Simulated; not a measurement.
## Substitutions in Cu2Sb

All numbers below come from DFT PBEsol, scalar-relativistic, plane waves, PAW. (420 eV cutoff, 10×10×6 k-mesh, Gaussian smearing of 0.10 eV, no spin polarisation)

The relaxed crystal:

```cif
data_structure
_symmetry_space_group_name_H-M 'P 1'
_symmetry_Int_Tables_number 1
_cell_length_a 3.9576
_cell_length_b 3.9576
_cell_length_c 6.0424
_cell_angle_alpha 90.000
_cell_angle_beta 90.000
_cell_angle_gamma 90.000
_cell_volume 94.64
loop_
_atom_site_label
_atom_site_type_symbol
_atom_site_fract_x
_atom_site_fract_y
_atom_site_fract_z
_atom_site_occupancy
Cu1 Cu 0.00000 0.00000 0.00000 1
Cu2 Cu 0.50000 0.50000 0.00000 1
Cu3 Cu 0.00000 0.50000 0.26404 1
Cu4 Cu 0.50000 0.00000 0.73596 1
Sb1 Sb 0.00000 0.50000 0.69754 1
Sb2 Sb 0.50000 0.00000 0.30246 1
```

Each substitution replaces an element on all its sites; cell and atoms are then relaxed within the symmetry of the start. The crystals needn't be the stable forms of their compositions. Lengths are those of the primitive cell. Mesh and smearing follow each crystal's size and gap, and all runs are without spin polarisation.

Spin-orbit coupling is left out, which matters for the bands and energies of heavy elements.

Problem. Give the relaxed structure after Cu→Au, Sb→Bi.

Solution.
```cif
data_structure
_symmetry_space_group_name_H-M 'P 1'
_symmetry_Int_Tables_number 1
_cell_length_a 4.1756
_cell_length_b 4.1756
_cell_length_c 7.3736
_cell_angle_alpha 90.000
_cell_angle_beta 90.000
_cell_angle_gamma 90.000
_cell_volume 128.56
loop_
_atom_site_label
_atom_site_type_symbol
_atom_site_fract_x
_atom_site_fract_y
_atom_site_fract_z
_atom_site_occupancy
Au1 Au 0.00000 0.00000 0.00000 1
Au2 Au 0.50000 0.50000 0.00000 1
Au3 Au 0.00000 0.50000 0.26675 1
Au4 Au 0.50000 0.00000 0.73325 1
Bi1 Bi 0.00000 0.50000 0.66328 1
Bi2 Bi 0.50000 0.00000 0.33672 1
```
Symmetry: P4/nmm, No. 129, tetragonal system. Conventional cell: a = 4.176 Å, b = 4.176 Å, c = 7.374 Å, α = 90.00°, β = 90.00°, γ = 90.00°. Au (site symmetry -4m2) is surrounded by 8 Au at 2.87 to 2.95 Å and 4 Bi at 3.24 Å. Au (site symmetry 4mm) has 4 Au at 2.87 Å and 5 Bi at 2.92 to 3.00 Å as nearest neighbours. Bi (site symmetry 4mm) is surrounded by 9 Au at 2.92 to 3.24 Å.

Problem. Give the relaxed structure after Cu→Sn.

Solution.
```cif
data_structure
_symmetry_space_group_name_H-M 'P 1'
_symmetry_Int_Tables_number 1
_cell_length_a 4.4398
_cell_length_b 4.4398
_cell_length_c 8.4042
_cell_angle_alpha 90.000
_cell_angle_beta 90.000
_cell_angle_gamma 90.000
_cell_volume 165.66
loop_
_atom_site_label
_atom_site_type_symbol
_atom_site_fract_x
_atom_site_fract_y
_atom_site_fract_z
_atom_site_occupancy
Sn1 Sn 0.00000 0.00000 0.00000 1
Sn2 Sn 0.50000 0.50000 0.00000 1
Sn3 Sn 0.00000 0.50000 0.33368 1
Sn4 Sn 0.50000 0.00000 0.66632 1
Sb1 Sb 0.00000 0.50000 0.69446 1
Sb2 Sb 0.50000 0.00000 0.30554 1
```
It takes space group P4/nmm (No. 129, tetragonal). The conventional cell has a = 4.440 Å, b = 4.440 Å, c = 8.404 Å, α = 90.00°, β = 90.00°, γ = 90.00°. Sn (site symmetry -4m2) has 8 Sn at 3.14 to 3.58 Å and 4 Sb at 3.39 Å as nearest neighbours. Sn (site symmetry 4mm) has 5 Sb at 3.03 to 3.15 Å as nearest neighbours. Sb (site symmetry 4mm) is surrounded by 9 Sn at 3.03 to 3.39 Å.

Cost: 4 of the runs behind this (PBEsol cell relaxation; inputs of 6 atoms) needed 98 s to 4.1 min of wall time each, on one thread of Arm Neoverse V2 or Intel Xeon 6975P-C (Granite Rapids). Launch command: `dft run input.yaml --threads 1 --pin off --max-ram 2560MiB --backend cpu --events-out ev --progress --plain --runs-dir out`. The hosts were shared, so the times are rough. The program was a development build.
